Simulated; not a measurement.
## RaIr3 (AuCu3-type structure): a workflow

Level of theory: DFT, PBE, scalar-relativistic, no spin polarisation; plane waves to 600 eV with PAW datasets, Γ-centred 8×8×8 mesh, 0.05 eV Gaussian smearing. The datasets are the program's generated set soft_2.

The cell came from substitution into a structure type; no database entry of this phase was matched, which doesn't show that none exists.

The first cell:

```
Ra Ir
1.0
     4.78151    0.00000    0.00000
     0.00000    4.78151    0.00000
     0.00000    0.00000    4.78151
Ra Ir
1 3
Direct
  0.00000 0.00000 0.00000
  0.00000 0.50000 0.50000
  0.50000 0.50000 0.00000
  0.50000 0.00000 0.50000
```

The runs in order:

```tsv
run	level	k-mesh	kind	V (Å³/atom)	P (GPa)	E − E(final) (meV/atom)	gap on the mesh (eV)
1	PBE	8×8×8	fixed cell	27.33	-17.9	403.9	metal
2	PBE	8×8×8	fixed cell	25.96	-17.3	253.6	metal
3	PBE	8×8×8	fixed cell	24.67	-16.1	118.0	metal
4	PBE	8×8×8	fixed cell	23.43	-14.4	0.0	metal
```

At this volume the pressure is -14.4 GPa, so the search was stopped short, and this level's equilibrium lies at a smaller volume.

The final structure (symmetry read at 0.01 Å). The structure is cubic, space group Pm-3m (No. 221). Conventional cell: a = 4.542 Å, b = 4.542 Å, c = 4.542 Å, α = 90.00°, β = 90.00°, γ = 90.00°. Ra (site symmetry m-3m) is surrounded by 12 Ir at 3.21 Å. Ir (site symmetry 4/mmm) is surrounded by 4 Ra at 3.21 Å and 8 Ir at 3.21 Å. (Shells end 15 % past the nearest neighbour.)

| atom | site | symmetry | x | y | z |
| --- | --- | --- | --- | --- | --- |
| Ra | 1a | m-3m | 0.0000 | 0.0000 | 0.0000 |
| Ir | 3c | 4/mm.m | 0.0000 | 0.5000 | 0.5000 |

- At the final geometry the gap, band path included, is zero (metallic).
- The runs in the table took roughly 1.5 core-minutes.

**Reading the result.**

The calculation's cell holds 71 valence electrons, an odd number. Without magnetic order each band takes two, so one stays part-filled and the crystal must be a metal. (Only strong correlation, outside this picture, could make a Mott insulator of it.)

Spin–orbit coupling, which matters for such heavy elements, is left out.
